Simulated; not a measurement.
## ThPb

Level of theory: DFT, PBEsol, scalar-relativistic, no spin polarisation; plane waves to 420 eV with PAW datasets, Γ-centred 10×10×10 mesh, 0.05 eV Gaussian smearing. The datasets are the program's generated set soft_2.

```
Th Pb
1.0
    -2.32673    2.32673    5.42386
     2.32673   -2.32673    5.42386
     2.32673    2.32673   -5.42386
Th Pb
2 2
Direct
  0.00000 0.00000 0.00000
  0.75000 0.25000 0.50000
  0.50000 0.50000 0.00000
  0.25000 0.75000 0.50000
```

The chain of runs began from a cell as deposited in COD, expanded in volume. The relaxation kept the space group but changed the cell's proportions, one axis by 4 % at equal volume, so the results may not describe the measured structure. The database's entry of this formula in the relaxed cell's space group, I4_1/amd, has axes of 4.545 × 4.545 × 11.288 Å and 29.15 Å³/atom (1961), the relaxed one 4.653 × 4.653 × 10.848 Å and 29.36.

The cell above was scaled in volume, and shape and atoms were relaxed at each volume within its symmetry. Energies are counted from the cell above.

| V (Å³/atom) | ΔE (meV/atom) | P from the stress (GPa) |
| --- | --- | --- |
| 28.188 | 11.11 | 3.11 |
| 28.776 | 2.72 | 1.49 |
| 29.363 | 0.00 | 0.00 |
| 29.950 | 2.43 | -1.31 |
| 30.538 | 9.46 | -2.46 |

Q: Do the energies and the pressures agree? Compare −ΔE/ΔV between neighbouring points (1 meV/Å³ = 0.1602 GPa) with the mean of their pressures.

A: 
```
interval (Å³/atom)  −ΔE/ΔV (GPa)  mean P (GPa)
    28.19 to 28.78           2.3           2.3
    28.78 to 29.36           0.7           0.7
    29.36 to 29.95          -0.7          -0.7
    29.95 to 30.54          -1.9          -1.9
```
They differ by 0.03 GPa at most.

Q: What do the two routes give for V0, B0 and B0′?

A: A third-order Birch–Murnaghan fit of the energies: V0 = 29.37 Å³/atom, B0 = 70 GPa, B0′ = 4.2. A polynomial of P in ln V, with B = −dP/d ln V at P = 0: V0 = 29.36 Å³/atom, B0 = 70 GPa, B0′ = 4.7. B0′ isn't converged to its last digit.

B0·V0 = 69.8 GPa × 29.37 Å³ = 12.79 eV/atom sets the scale: near the minimum ΔE ≈ ½ B0 V0 x², with x = V/V0 − 1, and a pressure of 0.7 GPa squeezes the volume by about 1 %. At the ends of the curve: x = −4.0 % predicts 10.3 meV/atom and the run gives 11.1; x = +4.0 % predicts 10.1 meV/atom and the run gives 9.5. The lopsidedness is anharmonic: atoms resist being pushed together more than being pulled apart.

Scalar-relativistic only: spin–orbit splittings of the heavy atoms' levels are missing. The run is a metal.

Wall-clock times with 4 atoms in the input, where recorded: PBEsol fixed-volume relaxation (4 runs), 31 to 35 s each; PBEsol single point, 39 s. They ran on 4 threads (processor not recorded). Launch command: `dft run input.yaml --threads 4 --pin off --max-ram 4096MiB --backend cpu --events-out ev --progress --plain --runs-dir out`. This isn't a like-for-like benchmark. The program was a development build.
